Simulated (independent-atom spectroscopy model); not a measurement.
**Ion backscattering of MoIr₃**

Material: MoIr₃, density 19.536 g/cm³ (from a cell in the Crystallography Open Database). Calculated for a thin film: kinematic factor at the mean atomic weight, Rutherford cross section in the laboratory frame with L'Ecuyer screening, area = atoms × cross section. Energy loss, isotope splitting and nuclear resonances are left out, resolution is ideal, and atoms about as light as the ion give no peak.

Conditions: 2 MeV ⁴He ions, scattering angle 120°.

```
energy (keV)  assignment  relative intensity  kinematic factor  cross section (b/sr)
        1765          Mo                10.0            0.8823                  4.03
        1879          Ir               100.0            0.9394                  13.4
```
